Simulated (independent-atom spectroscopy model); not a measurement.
Simulated: angle-resolved photoelectron peak ratio of a uniform film on a substrate, with effective attenuation lengths from TPP-2M inelastic mean free paths (nominal band gaps) corrected for elastic scattering by the single-scattering albedo, Dirac-Hartree-Slater cross sections, magic-angle geometry in the dipole approximation. Angles are from the surface normal. Film Al₂O₃ (3.74 g/cm³) on SiC (3.21 g/cm³), photon energy 1486.7 eV, peaks O 1s (film) and C 1s (substrate).

Attenuation lengths: 2.10 nm for the film peak in the film, 2.57 nm for the substrate peak in the film and 2.32 nm in the substrate.

Problem. The model is R = R∞·[1 − exp(−d/(L_f cos θ))]/exp(−d/(L_s cos θ)), with L_f and L_s the lengths of the film and substrate peaks in the film, and R∞ = 3.660 the ratio of the two bulk signals. How thick is the film?

```
emission angle (°)  film/substrate ratio
                 0                 0.644
                10                 0.654
                20                 0.688
                30                 0.750
                40                 0.855
                45                 0.932
                50                  1.03
                55                  1.17
```

Solution. d = 0.35 nm. At normal emission 1 − exp(−d/L_f) = 0.153 and exp(−d/L_s) = 0.872, which gives R ≈ 0.644.
